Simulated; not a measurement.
## RaF2 in the fluorite structure

Level of theory: DFT, PBE with spin–orbit coupling, two-component spinors; plane waves to 600 eV with PAW datasets, Γ-centred 6×6×6 mesh, 0.05 eV Gaussian smearing; PAW files: the program's generated set soft_2.

```
CELL_PARAMETERS angstrom
0.00000 3.21934 3.21934
3.21934 0.00000 3.21934
3.21934 3.21934 0.00000
ATOMIC_POSITIONS crystal
Ra 0.00000 0.00000 0.00000
F 0.25000 0.25000 0.25000
F 0.75000 0.75000 0.75000
```

The start was a prototype's sites filled with these elements; the Crystallography Open Database holds the compound in this structure.

The cell has space group Fm-3m (read at 0.01 Å). In it the stress is 0.00, 0.00, 0.00, 0.00, 0.00, 0.00 GPa and the largest force component 0.000 eV/Å. Each change below starts from this cell, without further relaxation. Stress is in GPa, positive in compression, in the order xx, yy, zz, yz, xz, xy; energies are counted from the cell above.

Problem. What happens when atom 3 (F) is moved by 0.05 Å along x?

Solution. The energy changes by 2.9 meV per cell, and the force on it along the shift is -0.115 eV/Å (−F/u = 2.31 eV/Å²). Stress: 0.03, 0.02, 0.02, 0.24, 0.00, 0.00.
```
atom  Fx (eV/Å)     Fy     Fz
 Ra1      0.068  0.000  0.000
  F2      0.047  0.000  0.000
  F3     -0.115  0.000  0.000
```
In a harmonic crystal the energy would rise by −½F·u = ½ × 2.31 × 0.05² eV = 2.9 meV, which matches.

Problem. What stress follows from an engineering strain of -1 % in xz, atoms carried along?

Solution. 0.01, 0.01, 0.01, 0.00, 0.27, 0.00 GPa; the energy changes by 0.6 meV per cell.
```tsv
atom	Fx (eV/Å)	Fy	Fz
Ra1	0.000	0.000	0.000
F2	0.000	0.020	0.000
F3	0.000	-0.020	0.000
```
The change of the stress over the strain gives a clamped-atom stiffness of about 27 GPa for this component.

Run times: 3 timed runs behind this (inputs of 3 atoms) took 14 to 33 s of wall time each, on 4 threads of Arm Neoverse V2. Launch command: `dft run input.yaml --threads 4 --pin off --max-ram 8192MiB --backend cpu --events-out ev --progress --plain --runs-dir out`. The hosts were shared with other jobs. The program was a development build.
